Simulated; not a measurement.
All numbers below come from DFT PBE, scalar-relativistic, plane waves, PAW. Settings: cutoff 420 eV, Γ-centred meshes spaced at most about 0.3 Å⁻¹, and about 0.25 Å⁻¹ or finer for metals (2π included), Gaussian smearing. No spin polarisation.

Each guess is relaxed in cell and atoms at zero pressure, on a coarse mesh first where it starts far from rest and then on a converged one. The steps can't lower the symmetry of the start, but it can rise. Energies are static (0 K, no zero-point motion).

Two unrelaxed guesses for BaTaBi₂:

A.

```
CELL_PARAMETERS angstrom
5.36452 0.00000 0.00000
-2.68226 4.64581 0.00000
0.00000 0.00000 10.95703
ATOMIC_POSITIONS crystal
Ba 0.00000 0.00000 0.82461
Ba 0.00000 0.00000 0.17539
Ta 0.33333 0.66667 0.00000
Ta 0.66667 0.33333 0.00000
Bi 0.33333 0.66667 0.50000
Bi 0.66667 0.33333 0.50000
Bi 0.00000 0.00000 0.59622
Bi 0.00000 0.00000 0.40378
```

B.

```
CELL_PARAMETERS angstrom
3.89204 0.00000 0.00000
0.00000 3.89204 0.00000
0.00000 0.00000 8.54527
ATOMIC_POSITIONS crystal
Ba 0.50000 0.50000 0.50000
Ta 0.50000 0.50000 0.00000
Bi 0.00000 0.00000 0.73668
Bi 0.00000 0.00000 0.26332
```

Problem. Which guess leads to the lower structure, and by how much?

Solution. B ends lower, by 0.79 eV/atom. A: P6/mmm at 34.1 Å³/atom → P6/mmm at 42.7 Å³/atom; B: P4/mmm at 32.4 Å³/atom → P4/mmm at 28.8 Å³/atom. Counting all near atoms (those within 1.25 times the shortest distance at each site; a plus sign parts nearer from farther groups; a slash parts the counts of unlike sites), the end of A has Ba 7+1, Ta 3, Bi 7+1/3+6 and the end of B has Ba 12+2, Ta 8+4, Bi 13. End of A. Conventional cell: a = 4.973 Å, c = 15.935 Å. Ba is surrounded by 6 Ta at 3.63 Å, 1 Bi at 3.66 Å and 1 Ba at 4.46 Å; Ta has 3 Ta at 2.87 Å and 6 Ba at 3.63 Å; Bi on a site of symmetry -6m2 has 3 Bi at 2.87 Å and 6 Bi at 3.54 Å; 1 more site not described. End of B. Conventional cell: a = 3.664 Å, c = 8.572 Å. Ba has 4 Ba at 3.66 Å, 8 Bi at 3.67 Å and 2 Ta at 4.29 Å; Ta is surrounded by 8 Bi at 3.09 Å, 4 Ta at 3.66 Å and 2 Ba at 4.29 Å; Bi is surrounded by 4 Ta at 3.09 Å, 1 Bi at 3.37 Å, 4 Bi at 3.66 Å and 4 Ba at 3.67 Å.

Ends held by symmetry can be saddle points. These runs have no spin–orbit coupling, which can matter for Bi and Ta.
